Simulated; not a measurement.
W (bcc (W type)), relaxed and computed with several functionals (plane waves, PAW). Much of their spread follows the volume that each gives.

```json
[
 {"functional": "PBE+D3(BJ)", "V (Å³/atom)": "15.77", "K_Hill (GPa)": "319"},
 {"functional": "PBE", "V (Å³/atom)": "16.13", "K_Hill (GPa)": "?"},
 {"functional": "LDA", "V (Å³/atom)": "15.42", "K_Hill (GPa)": "335"},
 {"functional": "r²SCAN+D4", "V (Å³/atom)": "15.81", "K_Hill (GPa)": "325"},
 {"functional": "PBEsol", "V (Å³/atom)": "15.69", "K_Hill (GPa)": "323"}
]
```

Fit a straight line to ln K against ln V and predict the withheld value.

Least squares on the 4 shown rows: ln K = -1.62 × ln V + (10.243), with a scatter of 0.9 %. For PBE this gives 311. The run itself gave 303, a miss of 2.6 % of that, beyond the scatter of the fitted rows. But PBE's volume lies outside their range (15.42 to 15.81 Å³), and a line through four points is uncertain when extrapolated, so the miss alone doesn't show that PBE departs from the trend.

All cells were relaxed under the symmetry of their starts (and spin orders); stability against distortions was not tested throughout. Rows with no word on spin ran without spin polarisation. Scalar-relativistic: spin–orbit coupling is off unless named, which matters more the heavier the elements.

Potentials: the later of the program's two PAW sets.

The program is a plane-wave DFT code.
